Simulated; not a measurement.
Li₂S:
```
Li2S
1.0
    0.00000     2.78346     2.78346
    2.78346     0.00000     2.78346
    2.78346     2.78346     0.00000
Li S
2 1
Direct
  0.75000   0.75000   0.75000
  0.25000   0.25000   0.25000
  0.00000   0.00000   0.00000
```

Relaxed with LDA.

Question: Decompose the optical modes at the zone centre into irreducible representations, and say which are infrared and Raman allowed.

Answer: Point group m-3m: Γ_opt = T1u + T2g. Infrared: T1u. Raman: T2g.

Question: Assign frequencies (DFPT, DFT-LDA with PAW potentials; without the LO–TO term).

Answer: T1u 354, T2g 400 cm⁻¹.

Space group Fm-3m (anti-fluorite). The cell was relaxed with LDA under the symmetry of its start; phonons on a q-mesh show no instability.

Potentials: the later of the program's two PAW sets.
